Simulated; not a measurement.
## Varying the input for HfMg3

The reference input for the program (plane-wave DFT with PAW):

```yaml
crystal:
  lattice:
    - [-2.226353, 2.226353, 4.48462]
    - [2.226353, -2.226353, 4.48462]
    - [2.226353, 2.226353, -4.48462]
  atoms:
    - { symbol: Mg, position: [0.5, 0.5, 0.0] }
    - { symbol: Mg, position: [0.25, 0.75, 0.5] }
    - { symbol: Mg, position: [0.75, 0.25, 0.5] }
    - { symbol: Hf, position: [0.0, 0.0, 0.0] }
basis:
  ecutwfc: 420
kpoints:
  mp_grid: { grid: [4, 4, 4] }
hamiltonian:
  xc: pbe
scf:
  occupations: { method: gaussian, width: 0.1 }
output:
  forces: true
  stress: true
  eigenvalues: true
```

Command:

```bash
dft run input.yaml --threads 1 --pin off --max-ram 1331MiB --backend cpu --events-out ev --progress --plain --runs-dir out
```

The run converges in 7 SCF iterations on 13 irreducible k-points: pressure -0.20 GPa, no gap.

Settings here are deliberately varied, not converged. Each trial's input is given as a difference from the reference's; energies are extrapolated to zero smearing where there is one, and pressure is positive in compression.

Trial 1:

```diff
 kpoints:
-  mp_grid: { grid: [4, 4, 4] }
+  mp_grid: { grid: [4, 1, 4] }
 output:
-  eigenvalues: true
+  eigenvalues: false
```

The run converges in 7 SCF iterations on 7 irreducible k-points: energy 181 meV per atom above the reference, pressure -0.34 GPa, largest force 0.043 eV/Å. It warns that the mesh lowers the symmetry.

Trial 2:

```diff
 basis:
-  ecutwfc: 420
+  ecutwfc: "0.4 keV"
 hamiltonian:
-  xc: pbe
+  xc: rpbe
 scf:
-  occupations: { method: gaussian, width: 0.1 }
+  occupations: { method: fermi_dirac }
+  max_iter: 68
```

The program refuses the input:

```text
Error: YAML parse error: error: line 12 column 12: unknown unit factor `keV`
```

Next try, with these keys changed back:

```diff
 basis:
-  ecutwfc: "0.4 keV"
+  ecutwfc: 420
```

The run converges in 7 SCF iterations on 13 irreducible k-points: pressure 1.61 GPa, no gap.

Trial 3:

```diff
 hamiltonian:
+  dispersion: d3bj
```

The run converges in 7 SCF iterations on 13 irreducible k-points: pressure -2.60 GPa, no gap.

Trial 4:

```diff
-basis:
-  ecutwfc: 420
+basis: {}
 hamiltonian:
+  pseudopotentials: { kind: nc }
 scf:
+  n_extra_bands: 5
```

The run converges in 8 SCF iterations on 13 irreducible k-points: at 1143 eV, the cutoff that these potentials take when none is typed, pressure -0.19 GPa, no gap.

Trial 5:

```diff
 basis:
-  ecutwfc: 420
+  ecutwfc: "10 Ha"
 scf:
-  occupations: { method: gaussian, width: 0.1 }
+  occupations: { method: tetrahedron }
+  max_iter: 20
 output:
-  eigenvalues: true
+  eigenvalues: false
+  dos: {}
```

The run converges in 7 SCF iterations on 13 irreducible k-points: energy 142 meV per atom above the reference, pressure -0.21 GPa, no gap. It warns that the printed bands weren't solved further after the SCF; that the cutoff lies under the recommended one, 420 eV for these potentials; that forces and stress under tetrahedra may miss the energy's slope.

Trial 6:

```diff
 scf:
-  occupations: { method: gaussian, width: 0.1 }
+  occupations: { method: tetrahedron_uncorrected }
```

The run converges in 7 SCF iterations on 13 irreducible k-points: energy 19.8 meV per atom above the reference, pressure -0.08 GPa, no gap. It warns that the printed bands weren't solved further after the SCF.

Wall times with 4 atoms in the input, where recorded: PBE+D3(BJ) single point, 6.2 s; RPBE single point, 6.3 s; PBE single point (5 runs), 4.1 to 17 s each. They ran on one thread (processor not recorded). This isn't a like-for-like benchmark. The program was a development build.
